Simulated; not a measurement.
Input and command of a calculation (plane waves; scalar-relativistic PAW potentials unless the input names others):

```yaml
crystal:
  lattice:
    - [3.9119546542, 0.0, 0.0]
    - [0.0, 3.9119546542, 0.0]
    - [0.0, 0.0, 3.9119546542]
  atoms:
    - { symbol: Tl, position: [0.0, 0.0, 0.0] }
    - { symbol: Bi, position: [0.5, 0.5, 0.5] }
basis:
  ecutwfc: 420
kpoints:
  mp_grid: { grid: [10, 10, 10] }
hamiltonian:
  xc: pbe
  pseudopotentials: { kind: nc }
scf:
  occupations: { method: gaussian, width: 0.1 }
  max_iter: 100
output:
  forces: true
  eigenvalues: true
  stress: true
magnetization:
  spin_polarized: true
  spin_orbit: true
```

```bash
dft run input.yaml --threads 1 --pin off --max-ram 1331MiB --backend cpu --events-out ev --progress --plain --runs-dir out
```

Q: What is wrong with this input?

A: The program refuses it, because of spin-orbit coupling on scalar files and without noncollinear: true (magnetization: not typed → {"spin_polarized": true, "spin_orbit": true}; hamiltonian.pseudopotentials: not typed → {"kind": "nc"}). Without those keys it is accepted.

Abridged log:
```
Error: 2 input errors — fix all and re-run
  1. inconsistent input (magnetization.spin_orbit, magnetization.noncollinear): true requires noncollinear: true — spin–orbit coupling acts on 2-spinor wavefunctions; set both flags
  2. inconsistent input (magnetization.spin_orbit, hamiltonian.pseudopotentials.kind): true requires a fully-relativistic hamiltonian.pseudopotentials.kind (nc_fr or paw_fr), or kind: all_electron without datasets and paw, which then solves Dirac's equation on LAPW. paw_fr resolves this project's PAW files (source: dft) by j as it reads them
```